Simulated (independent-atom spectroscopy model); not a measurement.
**X-ray reflectivity of CdTe / Ag / BaTiO₃ / SiO₂**

Model calculation of the specular X-ray reflectivity by Parratt recursion with Névot-Croce roughness and Henke factors; no beam divergence or background; θ is the grazing angle of incidence, not 2θ. Photon energy 6930.3 eV; layers from the top.

```csv
layer,density (g/cm³),thickness (nm),roughness of its top (nm)
CdTe,5.76,4.98,0.64
Ag,9.6,6.53,0.62
BaTiO₃,5.72,27.7,0.21
SiO₂,2.2,substrate,0.17
```

```
θ (°)  log₁₀ R
 0.08    -0.03
 0.11    -0.04
 0.14    -0.05
 0.17    -0.06
  0.2    -0.07
 0.23    -0.08
 0.26    -0.10
 0.29    -0.12
 0.32    -0.14
 0.35    -0.18
 0.38    -0.23
 0.41    -0.32
 0.44    -0.41
 0.47    -0.59
  0.5    -0.77
 0.53    -0.95
 0.56    -1.32
 0.59    -1.83
 0.62    -2.08
 0.65    -2.03
 0.68    -1.93
 0.71    -2.00
 0.74    -2.19
 0.77    -2.11
  0.8    -1.99
 0.83    -2.10
 0.86    -2.52
 0.89    -2.86
 0.92    -2.69
 0.95    -2.85
 0.98    -3.63
 1.01    -3.08
 1.04    -2.65
 1.07    -2.66
  1.1    -2.87
 1.13    -2.78
 1.16    -2.56
 1.19    -2.54
 1.22    -2.75
 1.25    -3.07
```

The reflectivity stays below one half from 0.41° on. Away from its ends the grid shows 5 minima deeper than 0.02 in log₁₀ R, and log₁₀ R is -3.1 at 1.25°.
